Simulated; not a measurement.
# Calculated with an electronic-structure code: ScBr, settings compared

Run with:

```bash
dft run input.yaml --threads 1 --pin off --max-ram 2560MiB --backend cpu --events-out ev --progress --plain --runs-dir out
```

Input:

```yaml
crystal:
  lattice:
    - [0.0, 2.893924, 2.893924]
    - [2.893924, 0.0, 2.893924]
    - [2.893924, 2.893924, 0.0]
  atoms:
    - { symbol: Br, position: [0.5, 0.5, 0.5] }
    - { symbol: Sc, position: [0.0, 0.0, 0.0] }
  symmetry: { tolerance: 0.0003 }
kpoints:
  mp_grid: { grid: [5, 5, 5], shift: [0, 0, 0] }
magnetization:
  spin_polarized: false
scf:
  occupations: { method: gaussian, width: 0.0356 }
hamiltonian:
  pseudopotentials: { kind: paw }
  xc: pbesol
basis:
  ecutwfc: 420
output:
  forces: true
  stress: true
  eigenvalues: true
relax:
  max_steps: 40
  cell: {}
```

Origin of the cell: a known structure type with other elements, at an estimated volume, so it need not be a known compound.

Output of this run (shortened):

```
SCF iter   1: F=—  HF=-4849.022910 eV  Δρ=3.48e-3  dr2=3.56e-3
SCF iter   2: F=—  HF=-4849.021793 eV  Δρ=1.50e-3  dr2=5.03e-4  defer=17
SCF iter   3: F=—  HF=-4849.021886 eV  Δρ=2.87e-4  dr2=1.93e-5  defer=17
SCF iter   4: F=—  HF=-4849.021886 eV  Δρ=7.02e-5  dr2=7.70e-7  defer=17
SCF iter   5: F=-4849.021887 eV  HF=-4849.021887 eV  Δρ=4.85e-6  dr2=1.64e-8  defer=17
SCF iter   6: F=-4849.021887 eV  HF=-4849.021887 eV  Δρ=3.58e-7  dr2=8.02e-11
relax step   1: F+E_penalty+E_count = -4849.021887 eV  Δ(F+E_penalty+E_count) = +0.000e0 eV  max|allowed force component| = 0.0 eV/Å  Δτ_max = 0.0000 Å  P = -7.001 GPa  Ω = 48.472 Å³  (6 SCF […]
relax step   2: F+E_penalty+E_count = -4849.206346 eV  Δ(F+E_penalty+E_count) = -1.845e-1 eV  max|allowed force component| = 0.0 eV/Å  Δτ_max = 0.0000 Å  P = -0.759 GPa  Ω = 41.785 Å³  energy […]
relax step   3: F+E_penalty+E_count = -4849.207527 eV  Δ(F+E_penalty+E_count) = -1.181e-3 eV  max|allowed force component| = 0.0 eV/Å  Δτ_max = 0.0000 Å  P = +0.218 GPa  Ω = 41.096 Å³  energy […]
relax step   4: F+E_penalty+E_count = -4849.207625 eV  Δ(F+E_penalty+E_count) = -9.862e-5 eV  max|allowed force component| = 0.0 eV/Å  Δτ_max = 0.0000 Å  P = +0.030 GPa  Ω = 41.244 Å³  energy […]
relax step   5: F+E_penalty+E_count = -4849.206842 eV  Δ(F+E_penalty+E_count) = +7.831e-4 eV  max|allowed force component| = 0.0 eV/Å  Δτ_max = 0.0000 Å  P = +0.028 GPa  Ω = 41.244 Å³  stress off target by 2.76e-2 GPa […]
SCF 5 converged in 6 iterations: F = -4849.206842 eV  dr2 = 1.63e-13
basis re-selected at this cell: Δ(F+E_penalty+E_count) = +7.831e-4 eV, ΔP = -0.002 GPa vs the last step (what re-selecting the basis moved, of the pressure what is left beyond the Pulay corre […]
SCF converged after 6 iterations
Free energy (F): -4849.206842 eV
Harris-Foulkes:  -4849.206842 eV  (|F-HF|=9.09e-13)
Internal energy: -4849.204526 eV  (E = F + TS)
E sigma→0 (E₀):  -4849.205684 eV
Entropy (-TS):   -0.002316 eV (-1.158 meV/atom)
Fermi energy:    12.181042 eV
--- Per-component energies (eV) ---
  E_band       = -138.827784
  E_kinetic    = 399.987155
  E_local      = -989.342480  (includes V_loc(G=0)·N_el)
  E_nonlocal   = 157.759625
  E_hartree    = 328.992194
  E_xc         = -366.786085
  E_vxc        = -235.111548  (∫ρ·V_xc dr)
  E_paw        = -3136.537552  (= ΣΔE_a)
  E_vpaw       = -130.104931  (= ΣTr[D̂ρ^β])
  E_aug_tail   = 0.000011  (compensation charges beyond the density's cutoff)
  E_ewald      = -1243.498689
  E_core_change = 0.221295  (= ΣΔE_core)
  E_smearing   = -0.002316  (= −TS)
  Σ components = -4849.206842   (vs F -4849.206842, Δ=0.00e0)
--- Forces (eV/Å), atoms counted from 1 ---
  atom   1  Br     0.000000    -0.000000     0.000000
  atom   2  Sc    -0.000000     0.000000     0.000000
  max |Σ_I F_I| component: 0.0 eV/Å
--- Stress (GPa, compression-positive) ---
        0.027576       0.000000      -0.000000
        0.000000       0.027576       0.000000
       -0.000000       0.000000       0.027576
  P = ⅓ Tr σ = 0.0276 GPa (0.276 kbar)
--- Relaxed structure (4 steps of the walk, 4 accepted, 1 SCFs on fresh bases) ---
  F+E_penalty+E_count = -4849.206842 eV   max|allowed force component| = 0.0 eV/Å   (the final SCF, on the basis selected at the relaxed cell)
  cell:  # Å, volume = 41.2436 Å³
    - [0.0, 2.742262, 2.742262]
    - [2.742262, 0.0, 2.742262]
    - [2.742262, 2.742262, 0.0]
  atoms:
    - { symbol: Br, position: [0.500000, 0.500000, 0.500000] }
    - { symbol: Sc, position: [0.0, 0.0, 0.0] }
```

The same input was run again with these changes:

1. `scf.occupations.method` gaussian → fermi_dirac; `scf.occupations.width` 0.0356 → 0.3
2. `scf.occupations.width` 0.0356 → default; `scf.occupations.method` gaussian → tetrahedron_uncorrected; `scf.algorithm` default → direct_min
3. `hamiltonian.pseudopotentials` { kind: paw } → { kind: paw, source: jth }

| run | end | SCF iterations | volume (Å³/atom) | max force component (eV/Å) | moment (μB) | ΔE(σ→0) (meV/atom) |
| --- | --- | --- | --- | --- | --- | --- |
| base | converged | 30 | 20.62 | 0.000 | – | 0 |
| 1 | converged | 26 | 21.05 | 0.000 | – | -4.56 |
| 2 | input refused | 0 | – | – | – | – |
| 3 | input refused | 0 | – | – | – | – |

Energies are compared only where functional, datasets, charge and starting cell are the same.


Not properties of the system: run 1 (too coarse or loose: `scf.occupations.width` = 0.3).

Caveats of the base run: the k mesh is coarse if the cell is a metal; the relaxation held the start's symmetry, so the end may be a saddle point.

Run 1: wide smearing.

The base run ran for 3.9 s on 1 thread of Intel(R) Xeon(R) Platinum 8488C (Sapphire Rapids), on a shared host, peak memory 0.37 GiB, from the program's own first density.
